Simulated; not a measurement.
KCd4P3:
```
KCd4P3
1.0
    2.16304     1.24883    11.72388
   -2.16304     1.24883    11.72388
    0.00000    -2.49767    11.72388
K Cd P
1 4 3
Direct
  0.50000   0.50000   0.50000
  0.08984   0.08984   0.08984
  0.91016   0.91016   0.91016
  0.30197   0.30197   0.30197
  0.69803   0.69803   0.69803
  0.22910   0.22910   0.22910
  0.77090   0.77090   0.77090
  0.00000   0.00000   0.00000
```

Relaxed with PBEsol. Special points in fractions of this cell's reciprocal vectors: Γ (0.000, 0.000, 0.000); T (0.500, 0.500, 0.500); H2 (0.826, 0.174, 0.500); H0 (0.500, -0.174, 0.174); L (0.500, 0.000, 0.000); S0 (0.337, -0.337, 0.000); S2 (0.663, 0.000, 0.337); F (0.500, 0.000, 0.500).

Problem. List the band energies nearest the Fermi level at these points for DFT-PBEsol with spin–orbit coupling with PAW potentials.

Solution. In eV from the Fermi level; about four levels below and three above (degenerate sets whole), none deeper than 8.9 eV; points with the same levels are listed once.

| k | below | above |
|---|---|---|
| Γ | -0.11 -0.11 -0.03 -0.03 | 0.02 0.02 0.70 0.70 |
| T | -0.15 -0.15 -0.11 -0.11 | 0.11 0.11 1.09 1.09 |
| H2 | -1.76 -1.76 -1.73 -1.73 | 1.75 1.75 2.10 2.10 |
| L | -1.29 -1.29 -1.15 -1.15 | 0.60 0.60 1.47 1.47 |
| S0 | -1.79 -1.79 -1.73 -1.73 | 1.74 1.74 2.18 2.18 |
| F | -1.10 -1.10 -1.03 -1.03 | 0.47 0.47 1.45 1.45 |

Space group R-3m. The workflow started from an entry of the Crystallography Open Database (COD, 200 K). Its standing as an ambient phase is unchecked. The PBEsol relaxation kept the symmetry of its start; its stability against distortions is not shown here. On the 8 × 8 × 8 mesh this run leaves a gap of only 0.03 eV, less than the smearing width of 0.05 eV, so the place of the Fermi level is unsure by about as much. Semilocal functionals such as PBEsol usually make gaps too small.

Potentials: the later of the program's two PAW sets.
